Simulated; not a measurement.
**Notes on La₃In**

```
CELL_PARAMETERS angstrom
5.01195 0.04901 0.00016
0.04901 5.00411 -0.02285
0.00016 -0.02285 4.95445
ATOMIC_POSITIONS crystal
La 0.96353 0.48933 0.53497
La 0.48124 0.98159 0.49058
La 0.48300 0.46244 0.97112
In 0.01575 0.98453 0.04256
```

Single point with LDA, no spin polarisation. Cutoff 420 eV, PAW datasets, 4×4×4 (shifted by 0, 0.5, 0 steps) k mesh, fermi-dirac filling (width 0.0368 eV).

- Electronic structure: It is a metal, with about 5.6 states/eV a cell as the mean within 0.25 eV of the Fermi level, mostly La d (74 %).
- Forces: The largest is on In4: 0.67 eV/Å, components (-0.48, -0.05, -0.46). It makes 175° with the line to a nearest neighbour, La2 at 3.22 Å, pointing away from it.
- Formation energy: -0.28 eV an atom against the elements' usual phases (free molecules for gases, crystals otherwise, with no correction for O₂ or N₂), so it is bound against them; other compounds may still compete. Relaxing would lower it.
- Stress: The pressure is -2.0 GPa (compression positive), so with the atoms held at these fractions the cell would first shrink. The principal stresses -2.5, -2.2, -1.4 GPa differ, so its shape would change too.

Origin: a known structure type with other elements, at an estimated volume, so it need not be a known compound. Caveats: many states at the Fermi level without spin polarisation, so a magnetic state may lie lower; the k mesh is coarse if the cell is a metal; f levels without a U or exact exchange are poorly placed.

Timing: the run behind this (4 atoms in its input) needed 29 s on one thread (processor not recorded). The program was a development build.
